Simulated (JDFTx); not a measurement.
- surface: TiH2(001), H outermost, slab composition Ti3H8
- bulk: TiH2, I4/mmm, lattice of mp-24726 (not re-optimised)
- slab: 11 atoms in 7 planes, 1x1, 6.3 Å between the outermost planes
- in-plane cell: 3.202 × 3.202 Å, 10.25 Å²
- cell height: 22.3 Å
- sampling: 6×6×1 k mesh, Fermi smearing 0.01 Ha, no spin polarisation

Whether this polymorph is the ambient one wasn't checked. Neither spin polarisation nor a larger cell was tried.

Computed with a modified build of JDFTx: PBE, GBRV ultrasoft potentials, plane waves to 20/100 Ha. Vacuum. The outer atoms relax from bulk positions, keeping the cell's symmetry; the lattice is not PBE's own optimum in this code, and that strain can shift the moves by a few hundredths of an ångström. Input:

```
lattice \
  6.0507707702 0.0000000000 0.0000000000 \
  0.0000000000 6.0507707702 0.0000000000 \
  0.0000000000 0.0000000000 42.1408925792
coords-type Lattice
ion H 0.5000000000 0.0000000000 -0.1401736550 1
ion H 0.0000000000 0.5000000000 -0.1401736550 1
ion H 0.0000000000 0.5000000000 -0.0467245520 0
ion H 0.5000000000 0.0000000000 -0.0467245520 0
ion H 0.5000000000 0.0000000000 0.0467245520 0
ion H 0.0000000000 0.5000000000 0.0467245520 0
ion H 0.0000000000 0.5000000000 0.1401736550 1
ion H 0.5000000000 0.0000000000 0.1401736550 1
ion Ti 0.5000000000 0.5000000000 -0.0934491030 0
ion Ti 0.0000000000 0.0000000000 0.0000000000 0
ion Ti 0.5000000000 0.5000000000 0.0934491030 0
ion-species pseudo/h_pbe_v1.4.upf
ion-species pseudo/ti_pbe_v1.4.upf
elec-cutoff 20 100
elec-ex-corr gga-PBE
coulomb-interaction Slab 001
coulomb-truncation-embed 0 0 0
kpoint-folding 6 6 1
elec-smearing Fermi 0.01
lcao-params 10
elec-n-bands 37
electronic-scf nIterations 100 energyDiffThreshold 1e-07
ionic-minimize nIterations 10 energyDiffThreshold 1e-5 knormThreshold 4e-4
dump-name vac.$VAR
dump End State Ecomponents EigStats BandEigs Forces ElecDensity IonicPositions Fillings Kpoints Dtot
```

### Question
How far do the free atoms of the upper face move along the normal, and how much energy is released?

### Answer
H (atom 7) -0.10 Å, H (atom 8) -0.10 Å (positive: outward). The free energy falls by 0.072 eV per cell, 56 mJ/m².
